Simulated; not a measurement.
Cr2CO2:
```
CELL_PARAMETERS angstrom
      2.79058     0.00000     0.00000
     -1.39529     2.41671     0.00000
      0.00000     0.00000    35.00000
ATOMIC_POSITIONS crystal
  O  0.33333 0.66667 0.43438
  Cr 0.66667 0.33333 0.46292
  C  0.00000 0.00000 0.49977
  Cr 0.33333 0.66667 0.53353
  O  0.00000 0.00000 0.56562
```
The run is spin-polarised.
The layer is periodic in x and y and isolated along z.

Relaxed with PBE.

**Question.** All from the unnamed program at the PBE level (PAW), unless another level is named. Give the net moment.

**Answer.** 0.41 μB per atom.

**Question.** Give the magnetic order.

**Answer.** ferromagnetic.

Space group P3m1 (M2XT2 MXene (mixed sites)-type). The layer was typed in or built on a layer type; whether it exists free-standing was not checked. The PBE relaxation kept the symmetry of its start; its stability against distortions is not shown here. Spin order of the final state: ferromagnetic, chosen from 2 collinear starts compared on coarse meshes (ties went to the first, and starts can fall back to one state), not a proven ground state. No Hubbard U is applied.

Potentials: the later of the program's two PAW sets.
